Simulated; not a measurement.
Here is the system:

NaMnCl₃:
```
CELL_PARAMETERS angstrom
      3.28808     1.89837     6.19552
     -3.28808     1.89837     6.19552
      0.00000    -3.79674     6.19552
ATOMIC_POSITIONS crystal
  Na 0.85307 0.85307 0.85307
  Na 0.14693 0.14693 0.14693
  Mn 0.65973 0.65973 0.65973
  Mn 0.34027 0.34027 0.34027
  Cl 0.93284 0.55116 0.28325
  Cl 0.06716 0.44884 0.71675
  Cl 0.28325 0.93284 0.55116
  Cl 0.71675 0.06716 0.44884
  Cl 0.55116 0.28325 0.93284
  Cl 0.44884 0.71675 0.06716
```
The run is spin-polarised.

This is the r²SCAN-relaxed structure.

### Question
All from plane-wave PAW r²SCAN, unless another level is named. Estimate the magnetic order.

### Answer
Ferromagnetic as run, but an antiferromagnetic order in a doubled cell ties with it in energy, so the calculation does not settle the order.

### Question
What about the Bader charges?

### Answer
Na +0.89, Mn +1.44, Cl -0.78 e.

Space group R-3. The first step of the workflow began from a Materials Project structure, measured or hypothetical; the Crystallography Open Database files this formula in space group No. 148, but the cells were not matched. Whether it is the stable phase at ambient conditions was not checked. The r²SCAN relaxation kept the symmetry of its start; its stability against distortions is not shown here. Magnetic state: ferromagnetic, chosen from 4 collinear starts compared on coarse meshes (ties went to the first, and starts can fall back to one state), not a proven ground state. Other orbital occupations within this spin state were not tried. No Hubbard U is applied.

Potentials: the later of the program's two PAW sets.
